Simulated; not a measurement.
CsNaTiO₃:
```
CELL_PARAMETERS angstrom
      2.94231    -5.45051     0.00000
      2.94231     5.45051     0.00000
      0.00000     0.00000     5.54252
ATOMIC_POSITIONS crystal
  Cs 0.73196 0.26804 0.75000
  Cs 0.26804 0.73196 0.25000
  Na 0.57419 0.42581 0.25000
  Na 0.42581 0.57419 0.75000
  Ti 0.95112 0.04888 0.25000
  Ti 0.04888 0.95112 0.75000
  O  0.79169 0.20831 0.25000
  O  0.20831 0.79169 0.75000
  O  0.21378 0.21378 0.00000
  O  0.78622 0.78622 0.00000
  O  0.78622 0.78622 0.50000
  O  0.21378 0.21378 0.50000
```

x, y and z are the axes in which the lattice vectors are written.

**Question.** Give the high-frequency dielectric tensor and the Born effective charge tensors of the independent atoms from DFPT, LDA (plane waves, PAW).

**Answer.** 
ε∞:
```
3.36  0.00  0.00
0.00  3.68  0.00
0.00  0.00  4.25
```
Z* of atom 1 (Cs), rows: field, columns: displacement, in e:
```
1.50  0.00  0.00
0.00  1.20  0.00
0.00  0.00  1.51
```
Z* of atom 3 (Na), rows: field, columns: displacement, in e:
```
1.36  0.00  0.00
0.00  1.23  0.00
0.00  0.00  1.05
```
Z* of atom 5 (Ti), rows: field, columns: displacement, in e:
```
2.54  0.00  0.00
0.00  3.15  0.00
0.00  0.00  5.54
```
Z* of atom 7 (O), rows: field, columns: displacement, in e:
```
-1.41   0.00   0.00
 0.00  -2.93   0.00
 0.00   0.00  -1.59
```
Z* of atom 9 (O), rows: field, columns: displacement, in e:
```
-1.99   0.00   0.00
 0.00  -1.33  -0.50
 0.00  -0.85  -3.26
```

Space group Cmcm. The first step of the workflow began from a Materials Project structure, measured or hypothetical; the Crystallography Open Database copy checked does not list it. Its standing as an ambient phase is unchecked. Symmetry was held in the LDA relaxation; of distortions, only those at the zone centre were tested. The run is not spin-polarised. Spin–orbit coupling is left out wherever it is not named.

Potentials: the later of the program's two PAW sets.
